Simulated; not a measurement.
AuIr, Pmmm layer, relaxed and computed with two functionals (plane waves, PAW).

| functional | a (Å) |
|---|---|
| PBE | ___ |
| r²SCAN+D4 | 2.527 |

Q: What belongs in the gaps?

A: 
- PBE, a (Å): 2.553

All cells were relaxed under the symmetry of their starts (and spin orders); stability against distortions was not tested throughout. Rows with no word on spin ran without spin polarisation. Scalar-relativistic: spin–orbit coupling is off unless named, which matters more the heavier the elements. Constructed layers (a layer type filled with these elements): AuIr, Pmmm layer; AuIr, Pmmm layer.

Potentials: the later of the program's two PAW sets.

The program is a plane-wave DFT code.
